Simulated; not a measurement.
## La: computed property card

La:
```yaml
crystal:
  lattice:
    - [0.00000, 2.63897, 2.63897]
    - [2.63897, 0.00000, 2.63897]
    - [2.63897, 2.63897, 0.00000]
  atoms:
    - { symbol: La, position: [0.00000, 0.00000, 0.00000] }
```

Space group Fm-3m (No. 225), fcc (Cu type); conventional cell a = b = c = 5.2779 Å, α = β = γ = 90.00°.

Method: plane-wave PAW r²SCAN. Geometry: relaxed at this level of theory. Other levels are named where they apply.

**Cell and energy**

```
Quantity              Value
---------------  ----------
Volume per atom    36.76 Å³
Density          6.28 g/cm³
```

**Electronic structure**

```
Item                                                                        Value
------------------------------------  -------------------------------------------
Electronic character                                            metallic (no gap)
Density of states at the Fermi level  2.0 states/eV per atom (mean over ±0.08 eV)
Gap with spin–orbit coupling                                      none (metallic)
```

**Mechanics**

```
Quantity                                                                      Result
--------------------------------------------  --------------------------------------
Elastic constants (relaxed ions, GPa)             C11 = 32.0, C12 = 18.1, C44 = 17.1
Mechanical stability                          stable (all eigenvalues of C positive)
Hill bulk and shear moduli                                         22.7 and 11.9 GPa
Young's modulus                                                             30.4 GPa
Poisson's ratio                                                                 0.28
Debye temperature from the elastic constants                                   137 K
```

This is a known high-temperature phase of the composition, computed here at zero pressure and temperature. The cell was relaxed with r²SCAN under the symmetry of its start; its stability against distortions is not shown here. As this level gives no gap, shear constants depend on the k-mesh and smearing (Fermi–Dirac, 0.1 eV here). Scalar-relativistic: spin–orbit coupling is off unless named, which matters more the heavier the elements.

Potentials: the later of the program's two PAW sets.
